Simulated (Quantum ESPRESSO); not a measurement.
Si3Ge4N (made-up cell) (calculated)

Computed with Quantum ESPRESSO 7.5. Calculation on a made-up crystal cell, not a measurement: periodic Kohn-Sham density functional theory in plane waves with PseudoDojo standard norm-conserving scalar-relativistic pseudopotentials, each functional with its own files (v0.5 for PBE, v0.4.1 for LDA and PBEsol), no spin polarisation, no spin-orbit coupling, atoms not relaxed, stress positive in tension, energies less a fixed whole-eV offset for each atom's element; levels are Kohn-Sham levels at fractions of this cell's reciprocal vectors, counted from the reference band (half the neutral cell's valence electrons, rounded up) at Gamma; error bars cover cutoff and k-mesh only, not smearing or the files; added strain carries the atoms with the cell, and shear is the tensor component; each bar is the largest change over components, and at least 0.002 eV, 0.002 eV per angstrom or 0.02 GPa; energies are for the whole cell, and the offsets were chosen from early runs and are not element reference energies.

Common to all runs: lattice type zincblende/diamond; functional pbe; cutoff 1143 eV; fermi dirac smearing 0.1 eV; scf tolerance 1e-07 eV; electrons removed 0; k mesh 6 x 6 x 6, shifted by half a step.

(1) Si3Ge4N (made-up cell)

```
Si3Ge4N
1.0
      5.8113     0.0698    -0.0342
      0.0698     5.7658     0.0196
     -0.0342     0.0196     5.7688
N Ge Si
1 4 3
Direct
  -0.02056 0.01943 -0.00617
  -0.00148 0.49192 0.51860
  0.50753 0.01227 0.51711
  0.52014 0.52869 -0.02324
  0.25295 0.26123 0.25678
  0.23984 0.75280 0.76455
  0.75648 0.26769 0.74364
  0.75212 0.76572 0.24470
```

| Property | Result |
| --- | --- |
| free energy less offsets | 2.523 eV |
| smearing term minus ts | -0.05087 eV |
| scf iterations | 11 |
| pressure | -8.629 GPa |
| stress xx | 8.541 GPa |
| stress yy | 8.62 GPa |
| stress zz | 8.727 GPa |
| stress yz | -0.3743 GPa |
| stress xz | -0.3806 GPa |
| stress xy | 0.9484 GPa |
| fermi level | 0.3804 eV |
| reference band | 37 |
| error bar energy | 0.00857 eV |
| error bar stress | 0.02502 GPa |
| error bar force | 0.00749 eV/Å |
| error bar next band up | 0.002 eV |
| error bar fermi level | 0.002321 eV |
| error bars from | tighter rerun of a related cell |

Atoms:
```csv
atoms element,atom site,atom energy offset (eV)
N,1,-283
Ge,2,-2430
Ge,3,-2430
Ge,4,-2430
Ge,5,-2430
Si,6,-115
Si,7,-115
Si,8,-115
```

Forces:
```csv
site,x (eV/Å),y (eV/Å),z (eV/Å)
1,-0.01149,-0.3182,-0.09524
2,0.3743,1.342,-0.9974
3,-0.3163,-0.6649,-0.2826
4,-0.3445,-0.5395,1.186
5,-0.1057,-0.2919,-1.136
6,-0.8223,1.506,-0.06096
7,0.3484,-1.8,1.658
8,0.8775,0.7665,-0.2717
```

Levels:
```csv
level k point,next band up (eV)
Gamma,0.8226
"(1/2,1/2,1/2)",0.5829
"(0.15,0,0)",1.057
"(0,0.15,0)",1.043
"(0,0,0.15)",1.053
```

(2) Si3Ge4N (made-up cell)

```
Si3Ge4N
1.0
      5.8113     0.0698    -0.0342
      0.0698     5.7658     0.0196
     -0.0342     0.0196     5.7688
Ge N Ge Si
1 1 3 3
Direct
  -0.02056 0.01943 -0.00617
  -0.00148 0.49192 0.51860
  0.50753 0.01227 0.51711
  0.52014 0.52869 -0.02324
  0.25295 0.26123 0.25678
  0.23984 0.75280 0.76455
  0.75648 0.26769 0.74364
  0.75212 0.76572 0.24470
```

| Item | Value |
| --- | --- |
| free energy less offsets | 2.398 eV |
| smearing term minus ts | -0.05152 eV |
| scf iterations | 11 |
| pressure | -8.796 GPa |
| stress xx | 9.167 GPa |
| stress yy | 8.632 GPa |
| stress zz | 8.59 GPa |
| stress yz | 0.836 GPa |
| stress xz | -2.412 GPa |
| stress xy | 2.233 GPa |
| fermi level | 0.3556 eV |
| reference band | 37 |
| error bar energy | 0.00857 eV |
| error bar stress | 0.02502 GPa |
| error bar force | 0.00749 eV/Å |
| error bar next band up | 0.002 eV |
| error bar fermi level | 0.002321 eV |
| error bars from | tighter rerun of this cell |

Atoms:
```csv
atoms element,atom site,atom energy offset (eV)
Ge,1,-2430
N,2,-283
Ge,3,-2430
Ge,4,-2430
Ge,5,-2430
Si,6,-115
Si,7,-115
Si,8,-115
```

Forces:
```csv
site,x (eV/Å),y (eV/Å),z (eV/Å)
1,0.9622,-0.4422,0.6269
2,-0.1778,0.1056,0.1414
3,-0.3372,-0.6512,-0.1834
4,-0.3682,-0.6066,1.132
5,-0.5653,0.8591,0.1517
6,-0.7541,0.0154,-1.421
7,0.9409,1.242,-1.426
8,0.2996,-0.522,0.9797
```

Levels:
```csv
level k point,next band up (eV)
Gamma,0.8284
"(1/2,1/2,1/2)",0.4961
"(0.15,0,0)",1.096
"(0,0.15,0)",1.044
"(0,0,0.15)",1.08
```

(3) Si3Ge4N (made-up cell)

```
Si3Ge4N
1.0
      5.8113     0.0698    -0.0342
      0.0698     5.7658     0.0196
     -0.0342     0.0196     5.7688
Ge N Ge Si
2 1 2 3
Direct
  -0.02056 0.01943 -0.00617
  -0.00148 0.49192 0.51860
  0.50753 0.01227 0.51711
  0.52014 0.52869 -0.02324
  0.25295 0.26123 0.25678
  0.23984 0.75280 0.76455
  0.75648 0.26769 0.74364
  0.75212 0.76572 0.24470
```

| Quantity | Value |
| --- | --- |
| free energy less offsets | 2.716 eV |
| smearing term minus ts | -0.05129 eV |
| scf iterations | 11 |
| pressure | -8.159 GPa |
| stress xx | 8.239 GPa |
| stress yy | 8.127 GPa |
| stress zz | 8.111 GPa |
| stress yz | 0.8744 GPa |
| stress xz | 0.3682 GPa |
| stress xy | 0.7346 GPa |
| fermi level | 0.5079 eV |
| reference band | 37 |
| error bar energy | 0.00857 eV |
| error bar stress | 0.02502 GPa |
| error bar force | 0.00749 eV/Å |
| error bar next band up | 0.002 eV |
| error bar fermi level | 0.002321 eV |
| error bars from | tighter rerun of a related cell |

Atoms:
```csv
atoms element,atom site,atom energy offset (eV)
Ge,1,-2430
Ge,2,-2430
N,3,-283
Ge,4,-2430
Ge,5,-2430
Si,6,-115
Si,7,-115
Si,8,-115
```

Forces:
```csv
site,x (eV/Å),y (eV/Å),z (eV/Å)
1,0.9264,-0.5014,0.5803
2,0.4052,1.401,-0.8873
3,0.127,0.1777,-0.3976
4,-0.3672,-0.4725,1.076
5,1.197,-0.7473,0.1102
6,0.1619,1.067,-1.05
7,-1.861,-1.376,-0.7184
8,-0.5888,0.4508,1.286
```

Levels:
```csv
level k point,next band up (eV)
Gamma,0.8105
"(1/2,1/2,1/2)",0.5679
"(0.15,0,0)",1.135
"(0,0.15,0)",1.134
"(0,0,0.15)",1.222
```

(4) Si3Ge4N (made-up cell)

```
Si3Ge4N
1.0
      5.8113     0.0698    -0.0342
      0.0698     5.7658     0.0196
     -0.0342     0.0196     5.7688
Ge N Ge Si
3 1 1 3
Direct
  -0.02056 0.01943 -0.00617
  -0.00148 0.49192 0.51860
  0.50753 0.01227 0.51711
  0.52014 0.52869 -0.02324
  0.25295 0.26123 0.25678
  0.23984 0.75280 0.76455
  0.75648 0.26769 0.74364
  0.75212 0.76572 0.24470
```

| Quantity | Value |
| --- | --- |
| pressure | ? |
| stress yy | ? |

Atoms:
```csv
atoms element,atom site,atom energy offset (eV)
Ge,1,-2430
Ge,2,-2430
Ge,3,-2430
N,4,-283
Ge,5,-2430
Si,6,-115
Si,7,-115
Si,8,-115
```

Q: Give the missing pressure for Si3Ge4N (made-up cell) (entry 4).
A: -8.7 GPa

Q: What stress yy does the calculation give for Si3Ge4N (made-up cell) (entry 4)?
A: 8.623 GPa

Further results for Si3Ge4N (made-up cell) (entry 4):

| Quantity | Value |
| --- | --- |
| free energy less offsets | 2.463 eV |
| smearing term minus ts | -0.05103 eV |
| scf iterations | 11 |
| stress xx | 9.02 GPa |
| stress zz | 8.457 GPa |
| stress yz | 1.27 GPa |
| stress xz | 0.8894 GPa |
| stress xy | -0.1417 GPa |
| fermi level | 0.461 eV |
| reference band | 37 |
| error bar energy | 0.00857 eV |
| error bar stress | 0.02502 GPa |
| error bar force | 0.00749 eV/Å |
| error bar next band up | 0.002 eV |
| error bar fermi level | 0.002321 eV |
| error bars from | tighter rerun of a related cell |

Forces:
```csv
site,x (eV/Å),y (eV/Å),z (eV/Å)
1,0.9074,-0.4462,0.6313
2,0.3692,1.396,-0.9756
3,-0.2829,-0.6473,-0.281
4,-0.2395,0.244,0.004571
5,0.3571,0.1997,-0.8349
6,1.57,-0.509,0.5318
7,-1.857,0.7436,1.191
8,-0.8238,-0.9811,-0.2674
```

Levels:
```csv
level k point,next band up (eV)
Gamma,0.8694
"(1/2,1/2,1/2)",0.7759
"(0.15,0,0)",1.242
"(0,0.15,0)",1.174
"(0,0,0.15)",1.183
```
